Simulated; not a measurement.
## Li$_{2}$Pd: what symmetry allows forces and stress to be

```
Li Pd
1.0
     4.22670    0.00000    0.00000
    -2.11335    3.66043    0.00000
     0.00000    0.00000    2.73190
Li Pd
2 1
Direct
  0.33333 0.66667 0.50000
  0.66667 0.33333 0.50000
  0.00000 0.00000 0.13727
```

Theory: DFT PBEsol, scalar-relativistic, plane waves, PAW.

Plane waves to 420 eV, a k mesh through Γ of 12×12×14 on the computed 3-atom cell and Gaussian smearing (0.10 eV); no spin polarisation.

This distorted cell has space group P6mm, with 12 operations.

**Question.** Without a calculation: in which directions can each atom feel a force?

**Answer.** A force must be left unchanged by every operation that keeps its atom in place, so it lies in the space that those operations leave fixed. Atoms that the group maps onto each other feel forces of one size.
| atom | site symmetry | operations at the site | equivalent to atom | allowed force (Cartesian) |
| --- | --- | --- | --- | --- |
| Li1 | 3m. | 6 | 1 | along (0.00, 0.00, 1.00) |
| Li2 | 3m. | 6 | 1 | along (0.00, 0.00, 1.00) |
| Pd3 | 6mm | 12 | 3 | along (0.00, 0.00, 1.00) |

That leaves 2 independent force components of 9, tied by 1 condition that the forces sum to zero, so 1 remains. A relaxation in this cell that keeps the symmetry moves the atoms in these directions alone.

**Question.** And the stress tensor?

**Answer.** It must be invariant under the point group, which leaves 2 independent components: yz, xz, xy vanish; xx = yy.

**Question.** Do the computed values obey this?

**Answer.** Yes. Forces (eV/Å):
```
Li1  0.000  0.000  0.269
Li2  0.000  0.000  0.269
Pd3  0.000  0.000 -0.538
```

Stress (GPa, compression positive, xx yy zz yz xz xy): 0.33 0.33 -4.27 0.00 0.00 0.00. The program imposes the same operations on density, forces and stress, so this confirms the analysis and is no independent test of the calculation.

The PBEsol single point behind this (3 atoms in its input) took 7.3 s on one thread (processor not recorded). The program was a development build.
